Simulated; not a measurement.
Te2W:
```cif
data_Te4W2
_chemical_formula_sum 'Te4 W2'
_space_group_name_H-M_alt 'P 1'
_space_group_IT_number 1
_cell_length_a 3.54375
_cell_length_b 3.54375
_cell_length_c 14.29120
_cell_angle_alpha 90.000
_cell_angle_beta 90.000
_cell_angle_gamma 120.000
loop_
_space_group_symop_operation_xyz
  'x, y, z'
loop_
_atom_site_label
_atom_site_type_symbol
_atom_site_fract_x
_atom_site_fract_y
_atom_site_fract_z
_atom_site_occupancy
Te1 Te 0.33333 0.66667 0.37575 1
Te2 Te 0.66667 0.33333 0.62425 1
Te3 Te 0.66667 0.33333 0.87575 1
Te4 Te 0.33333 0.66667 0.12425 1
W1 W 0.33333 0.66667 0.75000 1
W2 W 0.66667 0.33333 0.25000 1
```

Relaxed with r²SCAN+D4.

### Question
Decompose the optical modes at the zone centre into irreducible representations, and say which are infrared and Raman allowed.

### Answer
Point group 6/mmm: Γ_opt = A1g + A2u + 2B1g + B2u + E1g + E1u + 2E2g + E2u. Infrared: A2u, E1u. Raman: A1g, E1g, E2g.

### Question
Assign frequencies (DFPT, DFT-r²SCAN+D4 with PAW potentials; without the LO–TO term).

### Answer
E2g 20, B1g 30, E2u 123, E1g 124, B2u 180, A1g 184, E2g 199, E1u 199, A2u 244, B1g 247 cm⁻¹.

Subscripts of B labels follow the axes of the standard setting.

Space group P6_3/mmc. The workflow started from a Materials Project entry (that database holds measured and hypothetical structures alike); the Crystallography Open Database copy checked does not list it. COD files the formula under space group No. 31. Its standing as an ambient phase is unchecked. Symmetry was held in the r²SCAN+D4 relaxation; whether a distortion lowers the energy is not shown. No spin polarisation was allowed. Scalar-relativistic: spin–orbit coupling is off unless named, which matters more the heavier the elements.

Potentials: the later of the program's two PAW sets.
